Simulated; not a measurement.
One crystal and one scan (energy against volume) at two levels, PBE (plane waves to 420 eV, PAW, scalar-relativistic) and PBEsol (plane waves to 420 eV, PAW, scalar-relativistic), each from its own relaxed cell and on its own mesh. The cell shown is that of PBE.

Ge3N4 (space group P6_3/m)

```xyz
14
Lattice="8.1295 0.0000 0.0000 -4.0647 7.0403 0.0000 0.0000 0.0000 3.1141" Properties=species:S:1:pos:R:3 pbc="T T T"
Ge     5.7834     1.6568     2.3356
Ge    -1.7187     5.3835     0.7785
Ge     1.4568     5.8370     0.7785
Ge     2.6079     1.2033     2.3356
Ge     3.8029     4.1802     2.3356
Ge     0.2619     2.8602     0.7785
N      4.0647     2.3468     2.3356
N      0.0000     4.6935     0.7785
N      1.4900     6.8467     2.3356
N      2.5747     0.1936     0.7785
N      2.9450     4.7137     0.7785
N      1.1197     2.3266     2.3356
N     -2.6097     4.9073     2.3356
N      6.6744     2.1330     0.7785
```

The volume is varied about the relaxed value V₀ at fixed cell shape. The atoms relax within the cell's symmetry.

The energy includes the smearing's −TS. Ge3N4 was relaxed with its symmetry unable to fall. This structure of Ge3N4 comes from the Materials Project and wasn't matched to a measured cell, so whether it has been observed is unchecked. With the shape held, the modulus is that of even scaling; a crystal free to change shape is softer. Percentages come from the unrounded values. Both scans cover V/V₀ from 0.840 to 1.160.

```csv
quantity,PBE,PBEsol,PBE − PBEsol
Lattice constant a (Å),8.129,8.057,+0.072 (+0.9 %)
Lattice constant c (Å),3.114,3.085,+0.029 (+1.0 %)
Relaxed volume (Å³/atom),12.73,12.39,+0.34 (+2.8 %)
Pressure at the smallest volume (GPa),42.9,45.6,-2.7 (-6.0 %)
Energy cost of the largest compression (meV/atom),236.9,245.7,-8.8 (-3.6 %)
Energy cost of the largest expansion (meV/atom),135.8,142.7,-6.9 (-4.9 %)
Bulk modulus at fixed cell shape B₀ (third-order Birch-Murnaghan fit) (GPa),172.5,185.4,-12.9 (-6.9 %)
Pressure derivative B₀′ (fit),4.1,4.0,+0.1 (+3 %)
Pressure for 5 % compression (fit) (GPa),9.8,10.5,-0.7 (-7 %)
```

PBE gives the higher value for: lattice constant a; lattice constant c; relaxed volume. PBE gives the lower value for: pressure at the smallest volume; energy cost of the largest compression; energy cost of the largest expansion; bulk modulus at fixed cell shape B₀; pressure for 5 % compression.

ΔE (meV/atom), each from the relaxed starting cell of its own level:

| V/V₀ | PBE | PBEsol |
|---|---|---|
| 0.840 | 236.9 | 245.7 |
| 0.880 | 123.7 | 128.5 |
| 0.920 | 51.1 | 53.2 |
| 0.960 | 11.9 | 12.4 |
| 1.000 | 0.0 | 0.0 |
| 1.040 | 10.3 | 10.8 |
| 1.080 | 38.7 | 40.5 |
| 1.120 | 81.5 | 85.5 |
| 1.160 | 135.8 | 142.7 |

(Under strain, the slope of the energy per volume gives the stress and its curvature an elastic modulus.)
